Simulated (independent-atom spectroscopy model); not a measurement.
# Data sheet for DyAs from an independent-atom model

Density 8.167 g/cm³ (from a cell in the Crystallography Open Database); formula mass 237 g/mol; mass fractions Dy 68.4 %, As 31.6 %.

**Photoelectron survey.** Simulated without chemical shifts from Dirac-Slater cross sections, dipole angular factors and TPP-2M paths; analyser transmission is flat. The TPP-2M gap parameter is set to 0, which shortens the paths if the solid is an insulator. At this photon energy non-dipole terms are ignored and TPP-2M is extrapolated. Listed are full shells bound by more than 14 eV, with kinetic energy above 150 eV and area above 1 % of the strongest (a doublet is listed only if both partners pass the cuts on binding and kinetic energy, and then whole if its stronger partner passes 1 %); Auger lines and the 2s levels of N, O and F are left out, and shallow levels are bands in real solids.

Conditions: photon energy 5414.7 eV, 90° between source and analyser.

Peaks as binding energy (eV) (assignment, relative intensity): 26.3 (Dy 5p, 5.9), 41.7 (As 3d, 1.1), 49.9 (Dy 5s, 2.6), 141.2 (As 3p3/2, 7.0), 146.2 (As 3p1/2, 3.8), 153.6 (Dy 4d, 29.8), 204.7 (As 3s, 9.1), 293.2 (Dy 4p3/2, 28.0), 333.5 (Dy 4p1/2, 15.3), 414.2 (Dy 4s, 14.7), 1292.0 (Dy 3d5/2, 79.4), 1323.6 (As 2p3/2, 44.9), 1333.0 (Dy 3d3/2, 58.5), 1359.1 (As 2p1/2, 24.1), 1527.0 (As 2s, 45.2), 1676.0 (Dy 3p3/2, 100.0), 1842.0 (Dy 3p1/2, 51.5), 2047.0 (Dy 3s, 41.2).

**X-ray fluorescence.** Calculated with the Sherman equation for a thick sample under monochromatic light: primary fluorescence only, ideal detector. Only a fixed set of main lines is modelled (Kα, Kβ; from Sc Lℓ, Lη, Lα, Lβ1-4,6,15, Lγ1-3; from Gd Mα and Mβ, which are rough), and Siegbahn partners within 80 eV are merged at their weighted mean. Lines under 1 keV or 0.3 % are left out.

Conditions: 17.479 keV photons, incidence 60°, take-off 40° from the surface.

```tsv
energy (keV)	assignment	relative intensity	depth (μm)
1.282	As Lα1,2	0.43	0.53
1.291	Dy Mα1,2	0.31	0.54
5.743	Dy Lℓ	1.0	2.6
6.491	Dy Lα1,2	31.6	3.4
6.534	Dy Lη	0.53	3.4
7.204	Dy Lβ4	4.9	4.1
7.248	Dy Lβ1	24.3	4.2
7.370	Dy Lβ3	7.2	4.3
7.374	Dy Lβ6	0.40	4.3
7.636	Dy Lβ2,15	7.3	4.6
8.426	Dy Lγ1	3.0	3.0
8.737	Dy Lγ2,3	1.8	2.5
10.532	As Kα1,2	100.0	3.4
11.724	As Kβ1,3	18.1	4.1
11.864	As Kβ2	0.69	4.2
```

The depth is the 1/e sampling depth of each line in this geometry.

**Electron mean free paths.** Computed with TPP-2M (inelastic) and free-atom Dirac partial waves (elastic, transport); the effective attenuation length for overlayers is L = λ(1 − 0.738 ω) with albedo ω = λ/(λ + λ_tr). The TPP-2M gap parameter is set to 0, which shortens the paths if the solid is an insulator. Both formulas are extrapolated above 2 keV.

TPP-2M valence count per formula unit: 14; free-electron plasmon energy 20.0 eV.

```csv
energy (eV),inelastic λ (nm),elastic (nm),transport (nm),albedo,attenuation length (nm)
100,0.496,0.308,1.69,0.227,0.413
300,0.813,0.531,1.91,0.299,0.634
477,1.10,0.667,2.44,0.310,0.845
1200,2.14,1.07,5.68,0.273,1.71
2340,3.60,1.54,12.7,0.221,3.01
3000,4.39,1.77,17.5,0.200,3.74
8000,9.86,3.18,70.8,0.122,8.97
10000,11.9,3.65,98.1,0.108,11.0
```
